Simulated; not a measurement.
One crystal and one scan (energy against volume) at two levels, PBE (plane waves to 420 eV, PAW, scalar-relativistic) and PBEsol (plane waves to 420 eV, PAW, scalar-relativistic), each from its own relaxed cell and on its own mesh. The cell shown is that of PBE.

MoN (rock salt)

```xyz
2
Lattice="0.0000 2.1679 2.1679 2.1679 0.0000 2.1679 2.1679 2.1679 0.0000" Properties=species:S:1:pos:R:3 pbc="T T T"
N      0.0000     0.0000     0.0000
Mo     2.1679     2.1679     2.1679
```

The volume is varied about the relaxed value V₀ at fixed cell shape. Symmetry pins the atoms to their sites.

Energies are smeared free energies. MoN is run without spin polarisation. MoN was placed on the rocksalt prototype; in this space group it isn't among the measured cells at hand, so whether it has been observed is unchecked; the measured ambient cells at hand have space group No. 186. MoN was relaxed with its symmetry unable to fall. Percentages come from the unrounded values. Both scans cover V/V₀ from 0.900 to 1.100.

| quantity | PBE | PBEsol | PBE − PBEsol |
|---|---|---|---|
| Lattice constant a (Å) | 4.336 | 4.293 | +0.043 (+1.0 %) |
| Pressure at the smallest volume (GPa) | 43.7 | 47.7 | -4.0 (-8.5 %) |
| Energy cost of the largest compression (meV/atom) | 126 | 134 | -8 (-6 %) |
| Energy cost of the largest expansion (meV/atom) | 87 | 93 | -6 (-6 %) |
| Bulk modulus B₀ (third-order Birch-Murnaghan fit) (GPa) | 326.8 | 358.0 | -31.2 (-8.7 %) |
| Pressure derivative B₀′ (fit) | 4.5 | 4.5 | 0.0 |
| Pressure for 5 % compression (fit) (GPa) | 18.8 | 20.6 | -1.8 (-9 %) |

PBE gives the higher value for: lattice constant a. PBE gives the lower value for: pressure at the smallest volume; energy cost of the largest compression; energy cost of the largest expansion; bulk modulus B₀; pressure for 5 % compression. They agree on: pressure derivative B₀′ (within 1.5 %). Neither level is exact: the differences show how much the result hangs on the functional.

ΔE (meV/atom), each from the relaxed starting cell of its own level:

| V/V₀ | PBE | PBEsol |
|---|---|---|
| 0.900 | 126 | 134 |
| 0.917 | 85 | 90 |
| 0.933 | 52 | 56 |
| 0.950 | 29 | 30 |
| 0.967 | 12 | 13 |
| 0.983 | 3 | 3 |
| 1.000 | 0 | 0 |
| 1.017 | 3 | 3 |
| 1.033 | 11 | 12 |
| 1.050 | 24 | 25 |
| 1.067 | 41 | 44 |
| 1.083 | 62 | 66 |
| 1.100 | 87 | 93 |

(Under strain, the slope of the energy per volume gives the stress and its curvature an elastic modulus.)
